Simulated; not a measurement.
The relaxed structure here is a generated cell of TiC: the first start was made by placing the elements on the sites of a structure type, and the end was not matched to a known phase here, so it may be hypothetical. Known forms of TiC include space group No. 225.

One stationary structure of TiC. Space group Pmma (No. 51). The numbers are results of PBE (plane waves to 420 eV, PAW, scalar-relativistic), not measurements.

```xyz
4
Lattice="5.3830 0.0000 0.0000 0.0000 2.9012 0.0000 0.0000 0.0000 2.7911" Properties=species:S:1:pos:R:3 pbc="T T T"
Ti     1.3458     0.0000     0.6648
Ti     4.0373     0.0000     2.1263
C      2.6915     1.4506     1.3956
C      0.0000     1.4506     1.3956
```

For TiC, the volume per atom is 10.90 Å³. The density comes out as 4.56 g/cm³. The band gap is no gap (metallic), the density of states at the Fermi level is about 0.27 states/eV/atom (0.05 eV Fermi–Dirac broadening, 9×16×17 k-mesh) and the shortest distances comes out as C–Ti 2.11 Å; C–C 2.69 Å; Ti–Ti 2.79 Å. The k-mesh is 9×16×17.

Band energies at high-symmetry points (eV from the Fermi level; labels of this space group; no spin-orbit coupling), from −5 eV up to 1.5 eV:

```
point                                       energies
-----  ---------------------------------------------
Γ            -2.93 -2.62 -1.65 -0.27 -0.19 0.90 1.02
X      -3.37 -3.37 -2.18 -2.18 -1.70 -1.70 1.20 1.20
S                -4.72 -4.72 -2.79 -2.79 -0.67 -0.67
Y             -3.60 -3.16 -2.24 -1.46 0.07 1.17 1.47
Z            -4.15 -4.14 -1.48 -1.28 -0.57 0.28 1.13
U                            -2.84 -2.84 -1.55 -1.55
R      -4.22 -4.22 -3.76 -3.76 -2.77 -2.77 1.32 1.32
T       -4.46 -4.01 -3.79 -2.62 -0.35 0.39 1.14 1.24
```

No spin polarisation in the result.

The run could not lose the symmetry of its start, so the end can be a saddle point.

It was reached from a disturbed copy of a Pm-3m (No. 221) cell (CsCl type), against which it lies -0.38 eV/atom.
